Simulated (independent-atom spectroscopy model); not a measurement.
Angle-resolved photoemission from 1.7 nm La₂O₃ on InP

Calculated: angle-resolved photoelectron peak ratio of a uniform film on a substrate, with effective attenuation lengths from TPP-2M inelastic mean free paths (nominal band gaps) corrected for elastic scattering by the single-scattering albedo, Dirac-Hartree-Slater cross sections, magic-angle geometry in the dipole approximation. Angles are from the surface normal. Film La₂O₃ (6.5 g/cm³) on InP (4.81 g/cm³), photon energy 1486.7 eV, peaks La 3d5/2 (film) and In 3d5/2 (substrate).

Attenuation lengths: 1.09 nm for the film peak in the film, 1.59 nm for the substrate peak in the film and 1.98 nm in the substrate.

The ratio is R = R∞·[1 − exp(−d/(L_f cos θ))]/exp(−d/(L_s cos θ)), with L_f and L_s the first two lengths and R∞ = 1.398 the ratio of the bulk signals, which holds the third.

| emission angle (°) | film/substrate ratio |
| --- | --- |
| 0 | 3.21 |
| 10 | 3.29 |
| 20 | 3.53 |
| 30 | 4.01 |
| 40 | 4.90 |
| 45 | 5.64 |
| 50 | 6.72 |
| 55 | 8.41 |
